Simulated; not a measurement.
# LiGaO2: computed property card

LiGaO2:
```
LiGaO2
1.0
    1.45381     0.83936     4.80246
   -1.45381     0.83936     4.80246
    0.00000    -1.67872     4.80246
Ga Li O
1 1 2
Direct
  0.00000   0.00000   0.00000
  0.50000   0.50000   0.50000
  0.25851   0.25851   0.25851
  0.74149   0.74149   0.74149
```

Space group R-3m (No. 166); conventional cell a = b = 2.9076 Å, c = 14.4074 Å, α = β = 90.00°, γ = 120.00°.

Method: plane-wave PAW r²SCAN. Geometry: relaxed at this level of theory. Other levels are named where they apply.

### Cell and energy

- Volume per atom: 8.79 Å³
- Density: 5.13 g/cm³
- Formation energy from the elements (no fitted shifts): -2.16 eV/atom

### Electronic structure

- Band gap: 4.88 eV (indirect)
- Valence-band maximum: on the Γ–S0 line, 52 % of the way from Γ (k = 0.000, 0.177, -0.177 in fractions of the reciprocal vectors)
- Conduction-band minimum: at Γ
- Smallest direct gap on the standard path: 5.08 eV
- Electron effective mass: 0.37, 0.37, 0.56 mₑ (principal values)
- Hole effective mass: 0.71, 2.6, 7.3 mₑ (principal values)

### Mechanics

Bulk modulus (Birch–Murnaghan fit): 135 GPa
Pressure derivative B′: 4.4
Elastic constants (relaxed ions, GPa): C11 = 361, C12 = 104, C13 = 41.3, C14 = -26.2, C33 = 226, C44 = 56.0
Mechanical stability: stable (all eigenvalues of C positive)
Hill bulk and shear moduli: 141 and 87.6 GPa
Young's modulus: 218 GPa
Poisson's ratio: 0.24
Debye temperature from the elastic constants: 661 K

A made-up cell: these elements were put on the sites of a structure type; the Crystallography Open Database copy checked does not list it. COD files the formula under space group No. 33. Its standing as an ambient phase is unchecked. The r²SCAN relaxation kept the symmetry of its start; whether a distortion lowers the energy is not shown. The references are the lowest solids computed at this level, not always the standard phases (solids in place of the gases). Scalar-relativistic: spin–orbit coupling is off unless named, which matters more the heavier the elements.

Potentials: the later of the program's two PAW sets.
